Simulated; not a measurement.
Zone-centre phonons of CdPd at 8 GPa: input and output

All numbers below come from DFT PBEsol, scalar-relativistic, plane waves, PAW.

Launched with:
```bash
dft run input.yaml --threads 1 --pin off --max-ram 3072MiB --backend cpu --events-out ev --progress --plain --runs-dir out
```

Input (bare energies are in eV):
```yaml
crystal:
  lattice:
    - [2.9522684626, 0.0, 0.0]
    - [0.0, 2.9522684626, 0.0]
    - [0.0, 0.0, 3.5954960296]
  atoms:
    - { symbol: Cd, position: [0.0, 0.0, 0.0] }
    - { symbol: Pd, position: [0.5, 0.5, 0.5] }
basis:
  ecutwfc: 420
kpoints:
  mp_grid: { grid: [14, 14, 12] }
hamiltonian:
  xc: pbesol
scf:
  occupations: { method: fermi_dirac, width: 0.15 }
output:
  eigenvalues: true
phonons:
  method: dfpt
  eigenvectors: true
```

Results section of the output:
```
--- Phonons (Γ-DFPT): 4 representative perturbations + reference, on 448 of 2352 k-points (Σ response iterations 14) ---
  k mesh reduced under 8 symmetry operations, with k and −k counted as one. Each operation leaves every solved displacement unchanged or reverses it
  ASR residual: 4.639e-4 → 0.000e0 eV/Å²; symmetrization residual: 2.263e-5 eV/Å²
  ASR residual per site (eV/Å²): 1.59e-4 4.64e-4
  Γ frequencies (cm⁻¹): 0.00 0.00 0.00 168.26 168.26 210.00
  non-analytic LO–TO correction: not included (Born effective charges unavailable; polar crystals: no LO–TO splitting at Γ)
```

The run took 3.6 min on 1 thread of Arm Neoverse N1 (shared host), peak memory 1.1 GiB.

In a metal, frequencies and elastic constants depend on the k mesh and the smearing, soft modes and shear constants most. Other phases may be more stable at this pressure.